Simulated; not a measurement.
Given:

Sc2Al:
```
CELL_PARAMETERS angstrom
     -1.56575     1.56575     6.30671
      1.56575    -1.56575     6.30671
      1.56575     1.56575    -6.30671
ATOMIC_POSITIONS crystal
  Al 0.00000 0.00000 0.00000
  Sc 0.34508 0.34508 0.00000
  Sc 0.65492 0.65492 0.00000
```

This is the PBEsol-relaxed structure.

### Question
All from plane-wave PAW PBEsol, unless another level is named. Estimate the density of states at the Fermi level.

### Answer
0.90 states/eV per atom (mean over ±0.08 eV).

### Question
What about the formation energy from the elements (no fitted shifts)?

### Answer
-0.31 eV/atom.

Space group I4/mmm (MoSi2 or CaC2 type). The cell is a constructed one: a structure type filled with these elements; neither database checked (COD, Materials Project) lists it. Whether it is the stable phase at ambient conditions was not checked. Symmetry was held in the PBEsol relaxation; its stability against distortions is not shown here. No spin polarisation was allowed. The references are the lowest solids computed at this level, not always the standard phases.

Potentials: the earlier of the program's two PAW sets. The files were generated under PBE; for other functionals the program regenerates the frozen cores, and for LDA and PBEsol the local potential too.
